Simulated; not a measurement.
# NiHgP: competing structures

Level of theory: DFT PBE, scalar-relativistic, plane waves, PAW. All cells share a 420 eV cutoff and Γ-centred k meshes spaced at most about 0.3 Å⁻¹ (about 0.25 or finer for metals, 2π included). No spin polarisation.

The zero of energy is the elements' standard structures at the same level; no fitted shifts are applied. The references include black phosphorus and crystalline Hg.

All energies are static (0 K, no zero-point motion). Larger cells and other orderings weren't all tried, so the list isn't exhaustive. These runs have no spin–orbit coupling, which can matter for Hg. The reference form of P is held partly by dispersion forces, which this level lacks.

Invented guesses were relaxed alike, and ends that match in structure were merged. ΔE counts from the first row. Coordination counts P atoms around Hg and Ni (those within 1.25 times the shortest such distance or 1.15 times the sum of covalent radii; a plus sign parts nearer from farther groups; the shortest distance is added where it is long for a bond). The ends were matched against large subsets of the Crystallography Open Database and the Materials Project, so a missing match doesn't prove that a structure is unreported.

| # | reached from | type and space group | atoms | Å³/atom | coordination | ΔE (meV/atom) | gap on mesh (eV) | in databases |
| --- | --- | --- | --- | --- | --- | --- | --- | --- |
| 1 | random cell | Immm (No. 71) | 3 | 20.2 | Ni 2, Hg 2+4 | 0 | 0.00 | no match |
| 2 | HoCoC type (P4/mmm) | P4/mmm (No. 123) | 3 | 20.8 | Ni 2, Hg 4 | 91 | 0.00 | no match |
| 3 | BaZnSn type (P6_3/mmc) | P6_3/mmc (No. 194) | 6 | 16.3 | Ni 6 from 3.0 Å, Hg 6 from 3.0 Å | 289 | 0.00 | no match |

The lowest: Space group Immm (No. 71), orthorhombic, a = 4.162 Å, b = 5.219 Å, c = 5.577 Å. Ni is surrounded by 2 P at 2.08 Å and 2 Hg at 2.61 Å; around Hg lie 2 Ni at 2.61 Å, 2 P at 2.79 Å and 4 P at 3.34 Å; P is surrounded by 2 Ni at 2.08 Å and 2 Hg at 2.79 Å. Its energy over the elements is +0.25 eV/atom. A positive value: parting into the elements would lower its energy. An observed structure of this formula, if there is one, may be missing.

Space group Immm (No. 71). a = 4.162 Å, b = 5.219 Å, c = 5.577 Å, α = 90.00°, β = 90.00°, γ = 90.00°
```tsv
atom	site	symmetry	x	y	z
Ni	2a	mmm	0.0000	0.0000	0.0000
Hg	2d	mmm	0.5000	0.0000	0.5000
P	2b	mmm	0.5000	0.0000	0.0000
```

The second: Space group P4/mmm (No. 123), tetragonal, a = 3.853 Å, c = 4.198 Å. Ni has 2 P at 2.10 Å; Hg has 4 P at 2.72 Å; around P lie 2 Ni at 2.10 Å and 4 Hg at 2.72 Å. Counting P atoms around Hg and Ni, the first has Ni 2, Hg 2+4 and the second has Ni 2, Hg 4. Cells relaxed within their symmetry can be saddle points.

```
Ni Hg P
1.0
     3.85279    0.00000    0.00000
     0.00000    3.85279    0.00000
     0.00000    0.00000    4.19784
Ni Hg P
1 1 1
Direct
  0.50000 0.50000 0.50000
  0.00000 0.00000 0.00000
  0.50000 0.50000 0.00000
```

Some types were kept out of the candidates beforehand, so the set may lack a known form.
